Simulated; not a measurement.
Monolayer W$_{2}$H$_{2}$NO$_{2}$ (M2XT2 MXene (hcp sites)-type, P-3m1 in the vacuum cell, 7 atoms) is relaxed with the unnamed program at the r²SCAN+D4 level (PAW). What in-plane lattice and thickness result?

a = 2.963 Å; 7.32 Å between the outermost nuclei.

Electronic character: metallic. Work function: 2.39 eV. Gap with spin–orbit coupling: none. Bader charges: H +0.50, O -1.26, W +1.56, N -1.62 e.

The layer was typed in or built on a layer type; whether it exists free-standing was not checked. The r²SCAN+D4 relaxation kept the symmetry of its start; its stability against distortions is not shown here. The workflow began spin-polarised and lost its moments. No Hubbard U is applied. Spin–orbit coupling is left out wherever it is not named.

Potentials: the later of the program's two PAW sets.
